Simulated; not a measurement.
Calculated with an electronic-structure code: Li₂MnSnS₄, single run

Run with:

```bash
dft run input.yaml --threads 1 --pin off --max-ram 2560MiB --backend cpu --events-out ev --progress --plain --runs-dir out
```

input.yaml:

```yaml
crystal:
  lattice:
    - [4.35612103, 4.42135531, 0.0]
    - [4.35612103, -4.42135531, 0.0]
    - [4.36278571, 0.0, -4.38875718]
  atoms:
    - { symbol: Mn, position: [0.0054, 0.9946, 0.5], spin: 4.1 }
    - { symbol: Sn, position: [0.25505, 0.74495, 0.0] }
    - { symbol: Li, position: [0.7966, 0.2034, 0.0] }
    - { symbol: Li, position: [0.5373, 0.4627, 0.5] }
    - { symbol: S, position: [0.6156, 0.8502, 0.9741] }
    - { symbol: S, position: [0.1498, 0.3844, 0.0259] }
    - { symbol: S, position: [0.3335, 0.0803, 0.5618] }
    - { symbol: S, position: [0.9197, 0.6665, 0.4382] }
kpoints:
  mp_grid: { grid: [4, 4, 4], shift: [0, 0, 0] }
magnetization:
  spin_polarized: true
scf:
  occupations: { method: fermi_dirac }
hamiltonian:
  pseudopotentials: { kind: paw }
  xc: r2scan
basis:
  ecutwfc: 500
output:
  forces: true
  stress: true
  eigenvalues: true
accuracy: high
```

Origin of the cell: a known structure type with other elements, at an estimated volume, so it need not be a known compound.

The smearing width isn't typed, so it takes its default of 0.1 eV.

Output (shortened):

```
SCF iter   1: F=—  HF=-13984.012006 eV  Δρ=5.86e-2  dr2=1.17e1  dr2_τ=3.38e-2  dr2_m=6.83e-1  M=4.995 μB ∫|m|=4.995 μB
SCF iter   2: F=—  HF=-13983.048220 eV  Δρ=1.81e-2  dr2=2.55e0  dr2_τ=2.09e-2  dr2_m=9.68e-3  M=5.000 μB ∫|m|=5.016 μB  defer=125  κ⁻¹=1.0e0(r=1)
SCF iter   3: F=—  HF=-13983.255743 eV  Δρ=8.79e-3  dr2=5.48e-1  dr2_τ=1.73e-3  dr2_m=3.80e-3  M=5.000 μB ∫|m|=5.037 μB  defer=123  κ⁻¹=4.3e-2(r=2)
SCF iter   4: F=—  HF=-13983.286908 eV  Δρ=5.15e-3  dr2=1.31e-1  dr2_τ=9.75e-4  dr2_m=4.55e-3  M=5.000 μB ∫|m|=5.048 μB  defer=118  κ⁻¹=5.9e-3(r=3)
SCF iter   5: F=—  HF=-13983.309312 eV  Δρ=1.61e-3  dr2=1.43e-2  dr2_τ=6.94e-5  dr2_m=5.89e-4  M=5.000 μB ∫|m|=5.049 μB  defer=120
SCF iter   6: F=—  HF=-13983.312611 eV  Δρ=1.11e-3  dr2=9.57e-3  dr2_τ=3.89e-5  dr2_m=2.65e-6  M=5.000 μB ∫|m|=5.048 μB  defer=113  κ⁻¹=1.0e0(r=1)
SCF iter   7: F=—  HF=-13983.316194 eV  Δρ=5.70e-4  dr2=2.22e-3  dr2_τ=1.54e-5  dr2_m=2.68e-5  M=5.000 μB ∫|m|=5.048 μB  defer=113  κ⁻¹=1.3e-1(r=2)
SCF iter   8: F=—  HF=-13983.316864 eV  Δρ=1.89e-4  dr2=3.23e-4  dr2_τ=8.57e-7  dr2_m=9.97e-7  M=5.000 μB ∫|m|=5.048 μB  defer=113  κ⁻¹=1.1e-2(r=3)
SCF iter   9: F=—  HF=-13983.316968 eV  Δρ=1.22e-4  dr2=1.21e-4  dr2_τ=6.16e-7  dr2_m=3.56e-7  M=5.000 μB ∫|m|=5.048 μB  defer=113  κ⁻¹=3.7e-3(r=4)
SCF iter  10: F=—  HF=-13983.317036 eV  Δρ=3.33e-5  dr2=8.06e-6  dr2_τ=5.43e-8  dr2_m=1.01e-7  M=5.000 μB ∫|m|=5.048 μB  defer=113  κ⁻¹=2.0e-4(r=5)
SCF iter  11: F=—  HF=-13983.317036 eV  Δρ=1.79e-5  dr2=2.30e-6  dr2_τ=2.01e-8  dr2_m=5.36e-8  M=5.000 μB ∫|m|=5.048 μB  defer=113  κ⁻¹=8.5e-5(r=6)
SCF iter  12: F=—  HF=-13983.317036 eV  Δρ=8.60e-6  dr2=3.27e-7  dr2_τ=1.91e-9  dr2_m=9.62e-9  M=5.000 μB ∫|m|=5.048 μB  defer=113  κ⁻¹=2.1e-5(r=7)
SCF iter  13: F=—  HF=-13983.317036 eV  Δρ=6.37e-6  dr2=1.78e-7  dr2_τ=9.16e-10  dr2_m=4.07e-9  M=5.000 μB ∫|m|=5.048 μB  defer=113  κ⁻¹=3.5e-6(r=8)
SCF iter  14: F=—  HF=-13983.317037 eV  Δρ=1.79e-6  dr2=2.57e-8  dr2_τ=1.98e-10  dr2_m=3.33e-10  M=5.000 μB ∫|m|=5.048 μB  defer=113  κ⁻¹=3.2e-7(r=8)
SCF iter  15: F=-13983.317037 eV  HF=-13983.317037 eV  Δρ=1.08e-6  dr2=5.30e-9  dr2_τ=7.51e-11  dr2_m=8.20e-11  M=5.000 μB ∫|m|=5.048 μB  κ⁻¹=8.1e-7(r=8)
SCF iter  16: F=—  HF=-13983.317037 eV  Δρ=5.86e-7  dr2=1.28e-9  dr2_τ=9.63e-12  dr2_m=2.77e-11  M=5.000 μB ∫|m|=5.048 μB  κ⁻¹=1.7e-6(r=8)
SCF iter  17: F=—  HF=-13983.317037 eV  Δρ=2.89e-7  dr2=3.19e-10  dr2_τ=2.26e-12  dr2_m=9.91e-12  M=5.000 μB ∫|m|=5.048 μB  κ⁻¹=5.3e-7(r=8)
SCF iter  18: F=—  HF=-13983.317037 eV  Δρ=8.26e-8  dr2=5.10e-11  dr2_τ=3.65e-13  dr2_m=7.86e-13  M=5.000 μB ∫|m|=5.048 μB  κ⁻¹=2.2e-6(r=8)
SCF iter  19: F=-13983.317037 eV  HF=-13983.317037 eV  Δρ=4.79e-8  dr2=1.52e-11  dr2_τ=7.59e-14  dr2_m=2.82e-13  M=5.000 μB ∫|m|=5.048 μB
SCF 1 converged in 19 iterations: F = -13983.317037 eV  dr2 = 1.52e-11
this state was not tested for a lower state beside it, because the mixer in use, unlike msr1, does not test its closes by its own steps (another_mixer; see scf.mixing.algorithm and scf.lower_state_search)
SCF converged after 19 iterations
Magnetization: 5.0000 μB (32.0000 up, 27.0000 down)
Absolute magnetization: 5.0491 μB (∫|ρ↑−ρ↓|, with the PAW one-centre terms)
Spin contamination: 0.0153 ħ² per cell (⟨S²⟩ above its minimum at these occupations)
Per-site moments (μB) at R_I (Å): [(4.111735, 0.968815), (0.016267, 0.918536), (0.003170, 1.055417), (0.009122, 1.003104), (0.039040, 0.918536), (0.039040, 0.918536), (0.039158, 0.922433), (0.039158, 0.922433)]
Free energy (F): -13983.317037 eV
Harris-Foulkes:  -13983.317037 eV  (|F-HF|=7.28e-12)
Internal energy: -13983.317025 eV  (E = F + TS)
E sigma→0 (E₀):  -13983.317031 eV
Entropy (-TS):   -0.000011 eV (-0.001 meV/atom)
Fermi energy:    6.251485 eV
--- Per-component energies (eV) ---
  E_band       = -759.166985
  E_kinetic    = 968.096943
  E_local      = -5393.072438  (includes V_loc(G=0)·N_el)
  E_nonlocal   = 270.215679
  E_hartree    = 2392.375587
  E_xc         = -873.084664
  E_vxc        = -675.225698  (∫ρ·V_xc dr)
  E_paw        = -7965.263459  (= ΣΔE_a)
  E_vpaw       = -751.411575  (= ΣTr[D̂ρ^β])
  E_aug_tail   = -0.000203  (compensation charges beyond the density's cutoff)
  E_vtau       = 37.479128  (kinetic-family band-sum trace: ∫τ·v_τ [+ j·A + Jᵃ·Aᵃ] dr)
  E_ewald      = -3382.597681
  E_core_change = 0.013210  (= ΣΔE_core)
  E_smearing   = -0.000011  (= −TS)
  Σ components = -13983.317037   (vs F -13983.317037, Δ=0.00e0)
--- Forces (eV/Å), atoms counted from 1 ---
  atom   1  Mn     0.000000    -0.032100     0.000000
  atom   2  Sn    -0.000000    -0.120105    -0.000000
  atom   3  Li    -0.000000    -0.183335    -0.000000
  atom   4  Li     0.000000    -0.290988    -0.000000
  atom   5  S      2.751600     1.602996    -0.378607
  atom   6  S     -2.751600     1.602996     0.378607
  atom   7  S      0.347558    -1.289731     2.581348
  atom   8  S     -0.347558    -1.289731    -2.581348
  max |Σ_I F_I| component: 1.08e-6 eV/Å
--- Stress (GPa, compression-positive) ---
       10.449221       0.000000       0.146240
        0.000000       8.263800      -0.000000
        0.146233      -0.000000       8.596504
  P = ⅓ Tr σ = 9.1032 GPa (91.032 kbar)
```

Caveats: one start, so the magnetic state may not be the lowest.

The run took 160 s of wall time on 1 CPU thread(s) of a shared host, from the program's own first density.
